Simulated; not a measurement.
Unnamed-code input:

Unnamed-code input:
```yaml
crystal:
  lattice:
    - [4.329994675, 0.0, 0.0]
    - [-2.1649973375, 3.7498853868, 0.0]
    - [0.0, 0.0, 7.8181714949]
  atoms:
    - { symbol: Cd, position: [0.0, 0.0, 0.0] }
    - { symbol: I, position: [0.3333333333, 0.6666666667, 0.2198404935] }
    - { symbol: I, position: [0.6666666667, 0.3333333333, 0.7801595065] }
kpoints:
  mp_grid: { grid: [7, 7, 4] }
basis: { xc_grid: 2 }
hamiltonian:
  xc: pbe
  pseudopotentials: { kind: paw }
scf:
  occupations: { method: gaussian, width: 0.01 }
relax:
  f_tol: 0.01
  max_steps: 60
  cell: { stress_tol: 0.004 }
output: { eigenvalues: true }
```

Output (shortened):

```
Relaxation: its limit of steps is 60 (relax.max_steps)
Pseudopotentials: kind: paw
Pseudopotential: Cd, paw, valence charge 20
Pseudopotential: I, paw, valence charge 17
Functional definition: PBE
Crystal: 3 atoms, lattice volume = 126.944 Å³
Basis set: ecut = 420 eV, 2457 PW (Γ), exchange–correlation on 60×60×108 points (8 copies of the dense FFT grid, shifted against one another)
Bands: 33, of which v1, the nominal top of the filled ones, is band 27 counted from 1 (26 counted from 0)
Symmetry: 12 space group operations
Space group: P-3m1 (ITA 164), of the structure as read, at distance tolerance 5.0e-5 Å
k-points: 28 of 196
Initial wavefunctions: pseudopotential atomic-orbital guess
Eigensolver: davidson
Functional: x = pbe(κ = 0.804, μ = 0.2195149727645171), c = pbe(β = 0.06672455060314922)
all-band conjugate gradients solve this SCF's bands
SCF 1 converged in 6 iterations: F = -23282.048789 eV  dr2 = 9.08e-8
relax step   1: F+E_penalty+E_count = -23282.04878910 eV  Δ(F+E_penalty+E_count) = +0.000e0 eV  max|allowed force component| = 7.269e-5 eV/Å  Δτ_max = 0.0000 Å  P = -0.003 GPa  Ω = 126.944 Å³  (6 SCF iters, dr2 threshold 1.00e-7 eV, accepted)
density extrapolation: transplant  |δρ|_rms = 2.531e-2 e/Å³  SAD shift = 1.021e-3 e/Å³
Crystal: 3 atoms, lattice volume = 126.914 Å³
Initial density: handed on by an earlier stage of this run
Initial wavefunctions: those handed on with the density
SCF 2 converged in 6 iterations: F = -23282.048794 eV  dr2 = 2.99e-11
relax step   2: F+E_penalty+E_count = -23282.04879405 eV  Δ(F+E_penalty+E_count) = -4.951e-6 eV  max|allowed force component| = 1.125e-4 eV/Å  Δτ_max = 0.0004 Å  P = -0.002 GPa  Ω = 126.914 Å³  energy of the carried Pulay correction = +4.175e-6 eV  (6 SCF …
density extrapolation: transplant  |δρ|_rms = 2.531e-2 e/Å³  SAD shift = 1.228e-2 e/Å³
Crystal: 3 atoms, lattice volume = 126.541 Å³
SCF 3 converged in 8 iterations: F = -23282.048851 eV  dr2 = 9.09e-12
relax step   3: F+E_penalty+E_count = -23282.04885089 eV  Δ(F+E_penalty+E_count) = -5.684e-5 eV  max|allowed force component| = 9.714e-5 eV/Å  Δτ_max = 0.0045 Å  P = +0.008 GPa  Ω = 126.541 Å³  energy of the carried Pulay correction = +5.767e-5 eV  (8 SCF …
density extrapolation: transplant  |δρ|_rms = 2.535e-2 e/Å³  SAD shift = 1.338e-3 e/Å³
Crystal: 3 atoms, lattice volume = 126.600 Å³
SCF 4 converged in 5 iterations: F = -23282.048844 eV  dr2 = 3.35e-10
relax step   4: F+E_penalty+E_count = -23282.04884449 eV  Δ(F+E_penalty+E_count) = +6.405e-6 eV  max|allowed force component| = 3.800e-4 eV/Å  Δτ_max = 0.0005 Å  P = +0.002 GPa  Ω = 126.600 Å³  energy of the carried Pulay correction = +4.929e-5 eV  (5 SCF …
density extrapolation: transplant  |δρ|_rms = 2.534e-2 e/Å³  SAD shift = 2.246e-3 e/Å³
Crystal: 3 atoms, lattice volume = 126.577 Å³
SCF 5 converged in 6 iterations: F = -23282.048842 eV  dr2 = 5.98e-11
relax step   5: F+E_penalty+E_count = -23282.04884236 eV  Δ(F+E_penalty+E_count) = +2.129e-6 eV  max|allowed force component| = 5.255e-3 eV/Å  Δτ_max = 0.0009 Å  P = +0.018 GPa  Ω = 126.577 Å³  energy of the carried Pulay correction = +5.254e-5 eV  (6 SCF …
density extrapolation: transplant  |δρ|_rms = 2.534e-2 e/Å³  SAD shift = 2.034e-3 e/Å³
Crystal: 3 atoms, lattice volume = 126.613 Å³
SCF 6 converged in 9 iterations: F = -23282.048843 eV  dr2 = 1.38e-14
relax step   6: F+E_penalty+E_count = -23282.04884345 eV  Δ(F+E_penalty+E_count) = +1.041e-6 eV  max|allowed force component| = 3.776e-5 eV/Å  Δτ_max = 0.0001 Å  P = +0.000 GPa  Ω = 126.613 Å³  energy of the carried Pulay correction = +4.740e-5 eV  (9 SCF iters, accepted)
density extrapolation: transplant  |δρ|_rms = 2.534e-2 e/Å³  SAD shift = 2.047e-3 e/Å³
Crystal: 3 atoms, lattice volume = 126.560 Å³
SCF 7 converged in 8 iterations: F = -23282.048851 eV  dr2 = 1.55e-13
relax step   7: F+E_penalty+E_count = -23282.04885140 eV  Δ(F+E_penalty+E_count) = -7.956e-6 eV  max|allowed force component| = 8.477e-5 eV/Å  Δτ_max = 0.0008 Å  P =  0.000 GPa  Ω = 126.560 Å³  energy of the carried Pulay correction = +5.499e-5 eV  (8 SCF iters, accepted)
density extrapolation: transplant  |δρ|_rms = 2.535e-2 e/Å³  SAD shift = 1.228e-3 e/Å³
Crystal: 3 atoms, lattice volume = 126.527 Å³
SCF 8 converged in 8 iterations: F = -23282.048856 eV  dr2 = 7.09e-14
relax step   8: F+E_penalty+E_count = -23282.04885615 eV  Δ(F+E_penalty+E_count) = -4.747e-6 eV  max|allowed force component| = 1.094e-5 eV/Å  Δτ_max = 0.0005 Å  P =  0.000 GPa  Ω = 126.527 Å³  energy of the carried Pulay correction = +5.969e-5 eV  (8 SCF iters, accepted)
Crystal: 3 atoms, lattice volume = 126.527 Å³
Initial wavefunctions: pseudopotential atomic-orbital guess (no wavefunctions were taken with the density)
SCF 9 converged in 6 iterations: F = -23282.048791 eV  dr2 = 2.46e-14
relax step   9: F+E_penalty+E_count = -23282.04879116 eV  Δ(F+E_penalty+E_count) = +6.499e-5 eV  max|allowed force component| = 1.446e-5 eV/Å  Δτ_max = 0.0000 Å  P = +0.000 GPa  Ω = 126.527 Å³  stress off target by 4.32e-4 GPa  SCF on the basis re-selected at …
SCF converged after 6 iterations
Stability not checked: this state was not tested for a lower state beside it, because too few of the mixer's solves of this state at the end of the SCF gave a …
Free energy (F): -23282.048791 eV
Harris-Foulkes:  -23282.048791 eV  (|F-HF|=3.64e-12)
Internal energy: -23282.048791 eV  (E = F + TS)
E sigma→0 (E₀):  -23282.048791 eV
Fermi energy:    5.422171 eV
--- Per-component energies (eV) ---
  E_band       = -1359.660885
  E_kinetic    = 880.816867
  E_local      = -9851.263526  (includes V_loc(G=0)·N_el)
  E_nonlocal   = -147.307844
  E_hartree    = 4804.745526
  E_xc         = -431.385439
  E_vxc        = -476.769738  (∫ρ·V_xc dr)
  E_paw        = -13716.629096  (= ΣΔE_a)
  E_vpaw       = -1374.627722  (= ΣTr[D̂ρ^β])
  E_aug_tail   = 0.000028  (compensation charges beyond the density's cutoff)
  E_ewald      = -4821.025305
  E_smearing   =  0.000000  (= −TS)
  E_closure    =  0.000000  (closes the sum)
  Σ components = -23282.048791   (vs F -23282.048791, Δ=0.00e0)
--- Forces (eV/Å), atoms counted from 1 ---
  atom   1  Cd     0.00000000     0.00000000     0.00000000
  atom   2  I      0.00000000     0.00000000     0.00001446
  atom   3  I      0.00000000     0.00000000    -0.00001446
  max |Σ_I F_I| component: 4.63e-18 eV/Å
--- Stress (GPa, compression-positive) ---
        0.000119       0.000000       0.000000
        0.000000       0.000119       0.000000
        0.000000       0.000000       0.000432
  P = ⅓ Tr σ = 0.0002 GPa (0.002 kbar)
  The stress holds the Pulay correction. Without it, at fixed plane waves, as pw.x and ABINIT print it: P = -0.0228 GPa
  The stress includes an estimate of the error left by incomplete SCF convergence (largest component  0.0000 GPa; it does not cover the PAW one-centre terms).
--- Band table (eV; the first three rows and the last of 28) ---
  k-point 0: bands = ["-97.1887", "-58.2609", "-58.2609", "-58.2583", "-39.4671", "-39.4671", "-39.4671", "-39.4671", "-39.4492", "-39.4492", "-39.4489", "-39.4489", "-39.4424", "-39.4423", "-7.5827", "-7.0859", "-3.2640", "-3.2640", "-3.1528", "-3.0899", …
  k-point 1: bands = ["-97.1887", "-58.2609", "-58.2609", "-58.2583", "-39.4671", "-39.4671", "-39.4671", "-39.4671", "-39.4492", "-39.4492", "-39.4489", "-39.4489", "-39.4425", "-39.4423", "-7.5682", "-7.1048", "-3.2640", "-3.2640", "-3.1518", "-3.0899", …
  k-point 2: bands = ["-97.1887", "-58.2609", "-58.2609", "-58.2583", "-39.4671", "-39.4671", "-39.4671", "-39.4671", "-39.4492", "-39.4492", "-39.4489", "-39.4489", "-39.4424", "-39.4424", "-7.5525", "-7.1250", "-3.2639", "-3.2639", "-3.1508", "-3.0899", …
  k-point 27: bands = ["-97.1887", "-58.2610", "-58.2610", "-58.2583", "-39.4669", "-39.4669", "-39.4668", "-39.4668", "-39.4493", "-39.4491", "-39.4491", "-39.4489", "-39.4422", "-39.4421", "-7.0275", "-7.0089", "-3.1470", "-3.1194", "-3.0795", "-3.0499", …
  band table: 33 of 33 bands, residual norms ≤ 1.0e-3 eV
--- Relaxed structure (8 steps of the walk, 7 accepted, 1 SCFs on fresh bases) ---
  F+E_penalty+E_count = -23282.04879116 eV   max|allowed force component| = 1.446e-5 eV/Å   (the final SCF, on the basis selected at the relaxed cell)
to start a new deck from the relaxed geometry:
  cell:  # Å, volume = 126.5273 Å³
    - [4.33002279454152, 0.0, -1.8237090247154798e-18]
    - [-2.16501139727076, 3.7499097390386433, 9.11854512357736e-19]
    - [-3.29286084214979e-18, 0.0, 7.79243488230201]
  atoms:
    - { symbol: Cd, position: [0.0, 0.0, 0.0] }
    - { symbol: I, position: [0.3333333333333333, 0.6666666666666666, 0.22055363596221148] }
    - { symbol: I, position: [0.6666666666666666, 0.3333333333333333, 0.7794463640377888] }
```

Cost: around 27 core-seconds (rough) on shared cores.

Symmetry was held in the PBE relaxation. A crystal of weakly bound layers computed without a dispersion correction: the cell and the soft elastic constants depend strongly on that. Scalar-relativistic: spin–orbit coupling is off unless named, which matters more the heavier the elements.

Potentials: the later of the program's two PAW sets.

The unnamed code is a plane-wave DFT program.
